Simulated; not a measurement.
## MgSnO2 and its competing phases

All numbers below come from an electronic-structure code, DFT PBE, scalar-relativistic, plane waves, PAW. All cells share a 420 eV cutoff and Γ-centred k meshes spaced about 0.3 Å⁻¹ or finer (0.25 for metals, 2π included). No spin polarisation.

The zero of energy is the elements' standard structures at the same level (O₂ as a molecule); no fitted shifts are applied. The references include grey tin.

Temperature and zero-point effects are left out. No dispersion correction is applied, so the spacing and binding between layers, chains or molecules are poorly described (SnO P4/nmm).

The competitors are the elements and 14 reference phases of this chemical system (from databases or known types, among them Mg2Sn, Mg2SnO4, Mg3Sn, Mg9Sn5, MgO, MgO2, MgSn, MgSn2), relaxed at the same level; other known phases may be missing.

The candidate was reached from: a relaxed cell, shaken at random and relaxed again.

```cif
data_structure
_symmetry_space_group_name_H-M 'P 1'
_symmetry_Int_Tables_number 1
_cell_length_a 5.4411
_cell_length_b 5.4411
_cell_length_c 5.4411
_cell_angle_alpha 138.298
_cell_angle_beta 138.298
_cell_angle_gamma 60.447
_cell_volume 70.54
loop_
_atom_site_label
_atom_site_type_symbol
_atom_site_fract_x
_atom_site_fract_y
_atom_site_fract_z
_atom_site_occupancy
Mg1 Mg 0.57785 0.57785 0.00000 1
Sn1 Sn 0.90062 0.90062 0.00000 1
O1 O 0.01059 0.51059 0.50000 1
O2 O 0.51059 0.01059 0.50000 1
```

The lowest competing mixture at this composition:

```json
{"phase": "MgO", "space group": "Fm-3m (No. 225)", "source": "Materials Project", "share of atoms": "0.5000", "ΔE_f (eV/atom)": "-2.685"}
{"phase": "SnO", "space group": "P4/nmm (No. 129)", "source": "COD", "share of atoms": "0.5000", "ΔE_f (eV/atom)": "-1.261"}
```

Q: What are the hull's energy here, the candidate's formation energy and its margin?

A: The hull lies at -1.973 eV/atom, the weighted sum of the last column. The candidate has -1.830 eV/atom, which is 143 meV/atom above it. The candidate matches no cell in the subsets of the Crystallography Open Database and the Materials Project at hand. It is metastable at best. Phonons aren't part of this comparison.
